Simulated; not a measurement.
An input:

Input:
```yaml
crystal:
  lattice:
    - [3.9979439354, 0.0, 0.0]
    - [-1.9989719677, 3.462321011, 0.0]
    - [0.0, 0.0, 47.0]
  periodic: [true, true, false]
  atoms:
    - { symbol: Ge, position: [0.0, 0.0, 0.4227697633] }
    - { symbol: Ge, position: [0.3333333333, 0.6666666667, 0.4394033878] }
    - { symbol: Ge, position: [0.3333333333, 0.6666666667, 0.4913076301] }
    - { symbol: Ge, position: [0.6666666667, 0.3333333333, 0.5086923699] }
    - { symbol: Ge, position: [0.6666666667, 0.3333333333, 0.5605966122] }
    - { symbol: Ge, position: [0.0, 0.0, 0.5772302367] }
    - { symbol: H, position: [0.0, 0.0, 0.3899985562] }
    - { symbol: H, position: [0.0, 0.0, 0.6100014438] }
kpoints:
  mp_grid: { grid: [6, 6, 1] }
hamiltonian:
  xc: hse06
  pseudopotentials: { kind: paw }
scf:
  n_extra_bands: 8
  occupations: { method: fixed }
output:
  eigenvalues: true
  eigenstates:
    e_range: [-9.0, 4.8]
    kpoints:
      - [0.0, 0.0, 0.0]  # VBM
      - [0.0, 0.0, 0.0]  # CBM
      - [0.0, 0.0, 0.0]  # GAMMA
      - [0.5, 0.0, 0.0]  # M
      - [0.3333333333, 0.3333333333, 0.0]  # K
```

### Question
How many symmetry operations and irreducible k-points will the run report?

### Answer
12 operations, 7 of 36 k-points.

### Question
With a cutoff of 420 eV, how many plane waves at Γ?

### Answer
12781.

It took roughly 30 core-minutes on shared server cores.

The points marked VBM and CBM come from a semilocal run.

Space group P-3m1 (diamond (111) sheet of 3 bilayers). The layer was typed in or built on a layer type; whether it exists free-standing was not checked. The cell was relaxed with r²SCAN+D4 under the symmetry of its start; whether a distortion lowers the energy is not shown.

Potentials: the later of the program's two PAW sets.

The program is a plane-wave DFT code.
